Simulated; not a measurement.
**Relaxation of BaPtSb-type PaRuSi, step by step**

Level of theory: DFT, PBEsol, scalar-relativistic, collinear spin; plane waves to 420 eV with PAW datasets, 6×6×4 k-mesh, Gaussian smearing of 0.05 eV. The datasets are the program's generated set soft_2.

The cell came from substitution into a structure type; whether the compound takes it is for experiment to say.

```yaml
crystal:
  lattice:
    - [4.2206458602, 0.0, 0.0]
    - [-2.1103229301, 3.6551865353, 0.0]
    - [0.0, 0.0, 3.7296852623]
  atoms:
    - { symbol: Pa, position: [0.0, 0.0, 0.0], spin: 0.05 }
    - { symbol: Ru, position: [0.6666666667, 0.3333333333, 0.5] }
    - { symbol: Si, position: [0.3333333333, 0.6666666667, 0.5] }
basis:
  ecutwfc: 420
  ecutrho_ratio: 4
kpoints:
  mp_grid: { grid: [6, 6, 4] }
hamiltonian:
  xc: pbesol
scf:
  occupations: { method: gaussian, width: 0.05 }
output:
  forces: true
  stress: true
  eigenvalues: true
  populations: true
magnetization:
  spin_polarized: true
relax:
  f_tol: 0.04
  max_steps: 40
  cell: { stress_tol: 0.4, fix: [volume] }
```

Launched as:
```sh
dft run input.yaml --threads 4 --pin off --max-ram 4096MiB --backend cpu --events-out ev --progress --plain --runs-dir out
```

Positions (Å) and forces (eV/Å) at the first step:

```xyz
3
Lattice="4.221 0.000 0.000 -2.110 3.655 0.000 0.000 0.000 3.730" Properties=species:S:1:pos:R:3:forces:R:3 pbc="T T T"
Pa    0.000    0.000    0.000    0.000    0.000    0.000
Ru    2.110    1.218    1.865    0.000    0.000    0.000
Si    0.000    2.437    1.865    0.000    0.000    0.000
```

Q: Where does the relaxation end?

A: After 7 further evaluations the energy is 20.1 meV/atom lower and the largest force component 0.000 eV/Å; space group P-6m2. The volume was held, and the pressure there is -11.2 GPa, so this isn't the equilibrium cell, whose volume is 17.8 against 19.2 Å³/atom here.
```xyz
3
Lattice="4.401 0.000 0.000 -2.200 3.811 0.000 0.000 0.000 3.430" Properties=species:S:1:pos:R:3 pbc="T T T"
Pa    0.000    0.000    0.000
Ru    2.200    1.270    1.715
Si    0.000    2.541    1.715
```

The course:

```csv
step,E − E(end) (meV/atom),largest force component (eV/Å),P (GPa),a (Å),b (Å),c (Å),accepted
1,20.07,0.000,-6.42,4.221,4.221,3.730,yes
2,17.01,0.000,-7.31,4.253,4.253,3.673,yes
3,15.38,0.000,-8.00,4.276,4.276,3.634,yes
4,5.70,0.000,-9.76,4.341,4.341,3.526,yes
5,5.41,0.000,-12.38,4.452,4.452,3.352,yes
6,0.46,0.000,-10.88,4.386,4.386,3.453,yes
7,0.08,0.000,-11.21,4.401,4.401,3.430,yes
8,0.00,0.000,-11.20,4.401,4.401,3.430,yes
```

Late in the path the plane-wave basis is renewed for the changed cell, which shifts energy and pressure at the same geometry (Pulay error), so rows before the renewal hold an offset.

Step 5 in full:

```xyz
3
Lattice="4.452 0.000 0.000 -2.226 3.856 0.000 0.000 0.000 3.352" Properties=species:S:1:pos:R:3:forces:R:3 pbc="T T T"
Pa    0.000    0.000    0.000    0.000    0.000    0.000
Ru    2.226    1.285    1.676    0.000    0.000    0.000
Si    0.000    2.571    1.676    0.000    0.000    0.000
```

It took about 2.2 core-minutes on a shared host.

Scalar-relativistic only: spin–orbit splittings of the heavy atoms' levels are missing. The starting moments died out; a magnetic state reached from other starts isn't excluded. The k-mesh is coarse, so small energy differences aren't converged.
